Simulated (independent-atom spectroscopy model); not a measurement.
X-ray reflectivity of LiF / Ga₂O₃ / CaF₂ / Si

Model calculation of the specular X-ray reflectivity by Parratt recursion with Névot-Croce roughness and Henke factors; no beam divergence or background; θ is the grazing angle of incidence, not 2θ. Photon energy 8047.8 eV; layers from the top.

```
layer  density (g/cm³)  thickness (nm)  roughness of its top (nm)
  LiF             2.28            20.4                       0.68
Ga₂O₃             5.74              49                       0.26
 CaF₂             2.85            2.14                       0.57
   Si             2.33       substrate                       0.55
```

| θ (°) | log₁₀ R |
| --- | --- |
| 0.06 | 0.00 |
| 0.07 | 0.00 |
| 0.08 | 0.00 |
| 0.09 | 0.00 |
| 0.1 | 0.00 |
| 0.11 | 0.00 |
| 0.12 | 0.00 |
| 0.13 | 0.00 |
| 0.14 | 0.00 |
| 0.15 | 0.00 |
| 0.16 | 0.00 |
| 0.17 | -0.01 |
| 0.18 | -0.01 |
| 0.19 | -0.01 |
| 0.2 | -0.01 |
| 0.21 | -0.01 |
| 0.22 | -0.01 |
| 0.23 | -0.02 |
| 0.24 | -0.03 |
| 0.25 | -0.05 |
| 0.26 | -0.07 |
| 0.27 | -0.07 |
| 0.28 | -0.06 |
| 0.29 | -0.05 |
| 0.3 | -0.05 |
| 0.31 | -0.06 |
| 0.32 | -0.08 |
| 0.33 | -0.20 |
| 0.34 | -0.87 |
| 0.35 | -0.56 |
| 0.36 | -0.86 |
| 0.37 | -2.20 |
| 0.38 | -1.60 |
| 0.39 | -1.24 |
| 0.4 | -1.22 |
| 0.41 | -1.39 |
| 0.42 | -1.92 |
| 0.43 | -2.42 |
| 0.44 | -1.57 |
| 0.45 | -1.28 |
| 0.46 | -1.28 |
| 0.47 | -1.51 |
| 0.48 | -2.00 |
| 0.49 | -2.09 |
| 0.5 | -1.71 |
| 0.51 | -1.56 |
| 0.52 | -1.64 |
| 0.53 | -1.93 |
| 0.54 | -2.56 |
| 0.55 | -3.75 |
| 0.56 | -2.82 |
| 0.57 | -2.53 |
| 0.58 | -2.44 |
| 0.59 | -2.38 |
| 0.6 | -2.33 |
| 0.61 | -2.37 |
| 0.62 | -2.60 |
| 0.63 | -3.07 |
| 0.64 | -2.98 |
| 0.65 | -2.46 |

The reflectivity stays below one half from 0.34° on. Away from its ends the grid shows 7 minima deeper than 0.02 in log₁₀ R, and log₁₀ R is -2.5 at 0.65°.
